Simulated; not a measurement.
# Cd2CuO3: a first pass over candidate cells

The calculation used an electronic-structure code, DFT PBE, scalar-relativistic, plane waves, PAW. The screen uses 420 eV, coarse Γ-centred meshes (up to 0.6 Å⁻¹ on the start cell), Gaussian smearing of 0.15 eV, tolerances of 0.08 eV/Å and 0.8 GPa and 16 steps at most, with the symmetry of each start kept. Magnetic atoms start with parallel moments. Energies are free energies per atom, good to about 0.1 eV/atom between metallic cells, end volumes are rough, and groups of ends are read at 0.1 Å.

The candidates are structure types from databases with the species swapped, cells proposed by chemical analogy and random cells on Wyckoff sites, with guessed sizes. Not shown: 11 further candidates, unfinished, in doubt or set aside.

```csv
#,made from,sites,V start (Å³/atom)
1,random sites (P6/mmm),"Cd 2d; Cu 1b; O 2c, 1a",14.0
2,random sites (P4/mmm),"Cd 1d, 1c; Cu 1b; O 2e, 1a",17.0
3,proposed by analogy (Immm),"Cd 4i; Cu 2a; O 4i, 2d",14.0
4,random sites (P4/mmm),"Cd 2f; Cu 1a; O 2g, 1c",17.2
5,random sites (P4/mmm),"Cd 2g; Cu 1b; O 1c, 2e",15.5
6,proposed by analogy (Immm),"Cd 4i; Cu 2a; O 4j, 2d",14.0
7,Li3Tl2Cd cell (P4/mmm),"Cd 2h; Cu 1c; O 2g, 1b",14.0
8,random sites (P6/mmm),Cd 2c; Cu 1b; O 3g,17.9
9,proposed by analogy (P-3m1),"Cd 2d; Cu 1a; O 2d, 1b",14.0
10,proposed by analogy (I4/mmm),"Cd 4e; Cu 2a; O 4e, 2b",14.0
```

Question: What does the screen give?

Answer: The lowest end has space group Immm (No. 71) and 12.6 Å³/atom; only candidate 3 reaches it. The lowest start before relaxing, candidate 3, is that one. 3 other ends lie within 0.1 eV/atom of it, so the top isn't resolved yet.

```tsv
#	E start (eV/atom)	E end (eV/atom)	end group	V end (Å³/atom)	finished	same end as
3	0.06	0.00	Immm	12.6	yes	-
9	0.14	0.02	P-3m1	12.3	yes	-
6	0.11	0.03	Immm	12.4	yes	-
10	0.13	0.04	I4/mmm	12.4	yes	-
7	0.61	0.47	P4/mmm	11.6	yes	-
1	1.70	0.70	P6/mmm	20.7	stopped early	-
2	0.71	0.70	P4/mmm	16.9	yes	-
8	1.70	0.73	P6/mmm	12.9	stopped early	-
5	0.89	0.82	P4/mmm	16.3	yes	-
4	1.71	0.90	P4/mmm	20.6	yes	-
```

Energies count from the lowest end; groups are read at 0.1 Å. Cells stopped early, at the step cap or the time limit, are upper bounds. Ends are matched loosely, so a merged end can be a slightly distorted copy, and ends listed apart can be strained forms of one structure.

No Hubbard U is applied to the 3d shell of Cu. Other magnetic orders may lie lower. The runs shown took about 9.4 CPU minutes on Intel(R) Xeon(R) Platinum 8375C CPU @ 2.90GHz (Ice Lake), a shared host. Some structure types and database cells were kept out of the candidates from the start, so a known form may be missing.
